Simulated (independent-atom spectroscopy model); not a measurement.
# HfCd: electron backscattering and penetration

Material: HfCd, density 11.355 g/cm³ (from a DFT-relaxed cell). Monte Carlo simulation with 6000 electron tracks, free-atom Dirac elastic cross sections and the Joy-Luo stopping power; no straggling, secondaries or channelling.

Beam tilt 70° from the normal.

```
beam (keV)  backscatter coefficient  mean exit energy / beam energy  depth holding 99 % of tracks (nm)  median deposition depth (nm)  radius holding 90 % of exits (nm)
         3                     0.64                            0.79                                 45                           9.1                                 26
         7                     0.66                            0.83                                150                            35                                 84
        25                     0.67                            0.86                               1100                           280                                560
```

Run: 0.77 s of CPU time on 1 thread of Intel(R) Xeon(R) Processor @ 2.60GHz (shared host), peak memory 0.87 GiB.
